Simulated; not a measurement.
## YZn5: what symmetry allows forces and stress to be

```yaml
crystal:
  lattice:
    - [5.12211, 0.00000, 0.00000]
    - [-2.56105, 4.43587, 0.00000]
    - [0.00000, 0.00000, 4.26312]
  atoms:
    - { symbol: Y, position: [0.00000, 0.00000, 0.00000] }
    - { symbol: Zn, position: [0.50000, 0.00000, 0.50000] }
    - { symbol: Zn, position: [0.50000, 0.50000, 0.50000] }
    - { symbol: Zn, position: [0.00000, 0.50000, 0.50000] }
    - { symbol: Zn, position: [0.33333, 0.66667, 0.90118] }
    - { symbol: Zn, position: [0.66667, 0.33333, 0.09882] }
```

Level of theory: DFT PBE, scalar-relativistic, plane waves, PAW.

Plane waves to 420 eV, a k mesh through Γ of 9×9×8 on the computed 6-atom cell and Gaussian smearing (0.10 eV); no spin polarisation.

This distorted cell has space group P-3m1, with 12 operations.

Task: Without a calculation: in which directions can each atom feel a force?

Result: A force must be left unchanged by every operation that keeps its atom in place, so it lies in the space that those operations leave fixed. Atoms that the group maps onto each other feel forces of one size.
| atom | site symmetry | operations at the site | equivalent to atom | allowed force (Cartesian) |
| --- | --- | --- | --- | --- |
| Y1 | -3m. | 12 | 1 | none |
| Zn2 | .2/m. | 4 | 2 | none |
| Zn3 | .2/m. | 4 | 2 | none |
| Zn4 | .2/m. | 4 | 2 | none |
| Zn5 | 3m. | 6 | 5 | along (0.00, 0.00, 1.00) |
| Zn6 | 3m. | 6 | 5 | along (0.00, 0.00, 1.00) |

That leaves 1 independent force component of 18. A relaxation in this cell that keeps the symmetry moves the atoms in these directions alone.

Task: And the stress tensor?

Result: It must be invariant under the point group, which leaves 2 independent components: yz, xz, xy vanish; xx = yy.

Task: Do the computed values obey this?

Result: Yes. Forces (eV/Å):
```
Y1   0.000  0.000  0.000
Zn2  0.000  0.000  0.000
Zn3  0.000  0.000  0.000
Zn4  0.000  0.000  0.000
Zn5  0.000  0.000  3.977
Zn6  0.000  0.000 -3.977
```

Stress (GPa, compression positive, xx yy zz yz xz xy): 12.39 12.39 14.81 0.00 0.00 0.00. The program imposes the same operations on density, forces and stress, so this confirms the analysis and is no independent test of the calculation.

Cost: the PBE single point behind this (6 atoms in its input) took 21 s on one thread (processor not recorded). The program was a development build.
